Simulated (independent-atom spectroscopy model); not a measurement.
X-ray reflectivity of InSb / Pt / Si

Calculated: specular X-ray reflectivity by Parratt recursion with Névot-Croce roughness and Henke factors; no beam divergence or background; θ is the grazing angle of incidence, not 2θ. Photon energy 8047.8 eV; layers from the top.

```csv
layer,density (g/cm³),thickness (nm),roughness of its top (nm)
InSb,5.59,35.5,0.27
Pt,18.53,42.9,0.68
Si,2.33,substrate,0.53
```

(θ (°), log₁₀ R): (0.060, -0.02), (0.070, -0.02), (0.080, -0.02), (0.090, -0.03), (0.100, -0.03), (0.110, -0.03), (0.120, -0.04), (0.130, -0.04), (0.140, -0.05), (0.150, -0.05), (0.160, -0.05), (0.170, -0.06), (0.180, -0.06), (0.190, -0.07), (0.200, -0.07), (0.210, -0.08), (0.220, -0.09), (0.230, -0.10), (0.240, -0.11), (0.250, -0.12), (0.260, -0.13), (0.270, -0.15), (0.280, -0.17), (0.290, -0.20), (0.300, -0.25), (0.310, -0.32), (0.320, -0.46), (0.330, -0.68), (0.340, -0.71), (0.350, -0.60), (0.360, -0.63), (0.370, -0.85), (0.380, -1.50), (0.390, -2.17), (0.400, -1.02), (0.410, -0.70), (0.420, -0.62), (0.430, -0.66), (0.440, -0.80), (0.450, -1.08), (0.460, -1.32), (0.470, -1.10), (0.480, -0.83), (0.490, -0.68), (0.500, -0.64), (0.510, -0.68), (0.520, -0.81), (0.530, -1.02), (0.540, -1.26), (0.550, -1.34), (0.560, -1.23), (0.570, -1.14), (0.580, -1.10), (0.590, -1.11), (0.600, -1.18), (0.610, -1.36), (0.620, -1.63), (0.630, -1.92), (0.640, -2.18), (0.650, -2.15)

The reflectivity stays below one half from 0.31° on. Away from its ends the grid shows 5 minima deeper than 0.02 in log₁₀ R, and log₁₀ R is -2.1 at 0.65°.
